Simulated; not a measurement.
Ce$_{2}$SeO$_{2}$ in space group P-3m1 (No. 164; Ce on 2d, Se on 1b, O on 2d), r²SCAN (plane waves, PAW). The state is ferromagnetic, and the conduction-band minimum lies at K in one spin channel only, with 2 equivalent valleys. Second derivatives d²E/dk² of the lowest band at one valley (eV·Å²), along Cartesian directions:

```
direction  d²E/dk²
---------  -------
[100]        7.740
[010]        7.740
[001]        3.181
[110]        7.740
[101]        5.461
[011]        5.461
```

### Question
Find the principal effective masses, the density-of-states mass and the conductivity mass.

### Answer
Off-diagonal terms follow from H_xy = H[110] − (H_xx + H_yy)/2, and m*/mₑ = 7.620 eV·Å² over each eigenvalue: 0.98, 0.98, 2.4. One valley's DOS mass (m₁m₂m₃)^(1/3) = 1.3, conductivity mass 3/(Σ 1/mᵢ) = 1.2 mₑ.

### Question
What effective density of states Nc follows at 300 K for parabolic valleys?

### Answer
Nc = 2.509e19 × 2 × (1.3)^(3/2) / 2 (one spin channel) ≈ 3.7e19 cm⁻³ with the rounded mass; the unrounded one gives slightly more.

The first step of the workflow began from a Materials Project structure, measured or hypothetical; the Crystallography Open Database copy checked does not list it. Its standing as an ambient phase is unchecked. The cell was relaxed with r²SCAN under the symmetry of its start; whether a distortion lowers the energy is not shown. Magnetic state: ferromagnetic, the only order run, not a proven ground state. The 4f shell is in the valence, and the state reached may lie above the lowest one. Other orbital occupations within this spin state were not tried. No Hubbard U is applied: the gap is only 0.14 eV and both band edges are mainly Ce, so the edges, the masses and Nc may change strongly with a U. Scalar-relativistic: spin–orbit coupling is off unless named, which matters more the heavier the elements.

Potentials: the later of the program's two PAW sets.

Edges and masses are those of Kohn–Sham bands, whose gap is no quasiparticle gap.
